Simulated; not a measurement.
A relaxed structure of Ti. Level of theory: r2SCAN (plane waves to 500 eV, PAW, scalar-relativistic).

```
CELL_PARAMETERS angstrom
      2.93127     0.00000     0.00000
     -1.46563     2.53855     0.00000
      0.00000     0.00000     9.36262
ATOMIC_POSITIONS crystal
  Ti 0.00000 0.00000 0.00000
  Ti 0.00000 0.00000 0.50000
  Ti 0.33333 0.66667 0.25000
  Ti 0.66667 0.33333 0.75000
```

Determine the symmetry and give the standard cell with its independent sites.

Space group P6₃/mmc (No. 194); a = b = 2.931 Å, c = 9.363 Å, α = β = 90.00°, γ = 120.00°

| atom | site | symmetry | x | y | z |
|---|---|---|---|---|---|
| Ti | 2a | -3m. | 0.0000 | 0.0000 | 0.0000 |
| Ti | 2c | -6m2 | 0.3333 | 0.6667 | 0.2500 |

This is the AFLOW prototype A_hP4_194_ac (A3', as in La).

Give the shortest distances between elements (the closest pairs, up to four, under 3.6 Å).

Ti–Ti 2.89 Å.

```yaml
volume_per_atom: 17.42 Å³
band_gap: zero (metallic)
Density of states at the Fermi level: about 1.3 states/eV/atom (0.05 eV Fermi–Dirac broadening, 18×18×5 k-mesh)
```

No spin polarisation in the result.

The run could not lose the symmetry of its start; a randomly shaken copy of 8 atoms returns to this structure.

All atoms sit on sites fixed by symmetry, so only the cell could relax.

The relaxed structure here is a generated cell of Ti: the first start was made by placing the elements on the sites of a structure type, and the end was not matched to a known phase here, so it may be hypothetical. A known form of Ti has the same space group but another cell.
